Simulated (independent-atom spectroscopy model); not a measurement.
**NbH₂: core-loss edges**

Material: NbH₂, density 6.637 g/cm³ (from a cell in the Crystallography Open Database). Calculated core-loss signals from Born partial cross sections, each subshell integrated from its own tabulated edge; fine structure, white lines and giant resonances are missing. Listed are K, p, d and f edges from 35 to 3200 eV; where a pair is split by more than 0.35 of the window only the lower edge is given, and overlap of windows is ignored.

Conditions: 200 keV beam, collection semi-angle 20 mrad, window 200 eV.

```
edge (eV)  assignment  relative intensity  cross section (b)
      202     Nb M4,5               100.0              64900
      361     Nb M2,3                11.2               7290
     2371       Nb L3                0.30                193
```

No peak is listed for H: its lines are not excited, lie outside the range or fall under the cut.
